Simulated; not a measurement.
# Is this Cu2H3 stable against decomposition?

These are results of DFT PBE, scalar-relativistic, plane waves, PAW, not measurements. Settings: cutoff 420 eV, Γ-centred meshes spaced at most about 0.3 Å⁻¹, and about 0.25 Å⁻¹ or finer for metals (2π included), Gaussian smearing. No spin polarisation.

Formation energies are uncorrected and refer to the elements' standard structures at the same level (H₂ as a molecule).

All energies are static (0 K, no zero-point motion). With hydrogen, zero-point motion can shift formation energies by some tens of meV/atom.

The competitors are the elements and 1 reference phase of this chemical system (from databases or known types: CuH), relaxed at the same level; other known phases may be missing.

The candidate was reached from: a relaxed cell, shaken at random and relaxed again.

```xyz
5
Lattice="2.1242 -2.0711 0.0000 2.1242 2.0711 0.0000 -1.5757 0.0000 4.2515" Properties=species:S:1:pos:R:3 pbc="T T T"
Cu   -0.4822    0.1220    3.3250
Cu    3.1550    0.1220    0.9265
H     0.1396   -0.7074    1.7369
H     2.5332   -0.7074    2.5145
H     2.1242   -0.9053    0.0000
```

**Question.** Is it stable, and against what?

**Answer.** Not stable. Its formation energy is 0.269 eV/atom. The lowest competing mixture at this composition is this:

```
 phase  space group   source  share of atoms  ΔE_f (eV/atom)
    Cu            -  element          0.4000         -0.0001
H₂ gas            -  element          0.6000           0.000
```

The lowest database cell of Cu (-0.0001) lies slightly below the reference, hence the non-zero entry.

The mixture lies at 0.000 eV/atom, and the candidate lies 0.27 eV/atom above it. The candidate matches no cell in the subsets of the Crystallography Open Database and the Materials Project at hand. Such a cell could exist only far from equilibrium.
